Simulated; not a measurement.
## Absorbers for cryogenic calorimeters

A comparison from first-principles data. A cold calorimeter or bolometer resolves small energies when its absorber holds little heat, and in an insulator that falls as (T/Θ)³.

The reference row is Si. A cube of 1 mm edge at 2 K; all rows have a gap at this level.

### Data

Levels of theory: Debye temperature: r²SCAN, elastic tensor, Hill average; volume per atom, density: r²SCAN, relaxed cell.

Model: C per volume = 1944 J/(K·mol)(T/Θ)³/(0.6022 V) = 3228 (T/Θ)³/V; thermodynamic noise = √(k_B T² C_total); relative noise = noise/noise_ref.

```csv
crystal,Debye temperature (K),V (Å³/atom),density (g/cm³),C (J/K per cm³),noise (eV),noise (relative)
4H-BeO,1280,6.84,3.04,1.800e-6,1968,0.63
MgO (rock salt),956,9.29,3.60,3.182e-6,2617,0.84
Al2O3 (bixbyite),972,8.77,3.86,3.206e-6,2627,0.85
"Si (diamond type), reference",659,20.17,2.31,4.474e-6,3100,1.00
BaO (rock salt),299,21.30,5.98,4.536e-5,9880,3.2
RbCl (rock salt),174,36.17,2.78,1.355e-4,17080,5.5
AgBr (rock salt),146,24.20,6.44,3.429e-4,27160,8.8
```

Started from generated or typed cells, with no claim that the phase is known: 4H-BeO; Al2O3 (bixbyite). Runs started from generated or typed cells of the structure named: MgO; Si. Over 15 meV/atom above the lowest phase of their formula at hand: Al2O3 (bixbyite) (40 meV/atom, r²SCAN). Spin–orbit coupling is left out unless named.

### Worked example

Arithmetic for BaO:

C = 3228 × (2/299)³/21.30 = 4.536e-5 J/K per cm³; noise: 2 × √(1.3806×10⁻²³ × 4.536e-5 × 0.00100)/1.602×10⁻¹⁹ = 9880 eV; relative noise: 9880/3100 = 3.2.

### Result

Ranking by relative noise, lowest first: 4H-BeO (0.63 ± 0.038), MgO (0.84 ± 0.051) ≈ Al2O3 (bixbyite) (0.85 ± 0.051), Si (1.00 ± 0.060), BaO (3.2 ± 0.19), RbCl (5.5 ± 0.33), AgBr (8.8 ± 0.53). The ± follows from allowances picked for this note (Debye temperature 4 %, volume per atom 1 %), carried to first order and added in quadrature, each row's own inputs moving alone; ≈ joins neighbours closer than their two ± added in quadrature. 3 of the 6 others clearly beat the reference on this figure.

The usual expectation is that Debye temperature falls with density (dense absorbers stop radiation well, but heavy atoms slow sound and lower Θ). These rows show no such trend (rank correlation −0.29 over 7 rows); without RbCl it is −0.60.

### Caveats

Θ comes from averaged elastic constants. Free carriers, two-level defects, nuclear spins and metal films add heat capacity that the Debye law lacks. Where several phases of a formula are at hand, those over 0.1 eV/atom above the lowest were not drawn (by r²SCAN where it compared them, else by the largest value; a layered or molecular lowest phase counts only with a dispersion term); other phases could lie lower still. Each row is the phase named, which need not be the stable one under ambient conditions. Rows were sampled with a lean to familiar crystals, related or not, whatever their agreement with measurement; tables with many equal figures were not kept. Limits of the draw: gap over 1 eV but for Si, Ge and GaAs, no magnets; for moduli and speeds, an anisotropy index under 2.5, no layered crystals; no unfamiliar magnets, and cubic perovskites only if shown or known to be stable. As a rule kept out of such tables: 4f compounds, open-shell compounds run without a Hubbard term, cells found unstable in the tests at hand, cells close to a higher symmetry, and runs set to a pressure or over 12 % in volume from the crystal's fullest run.
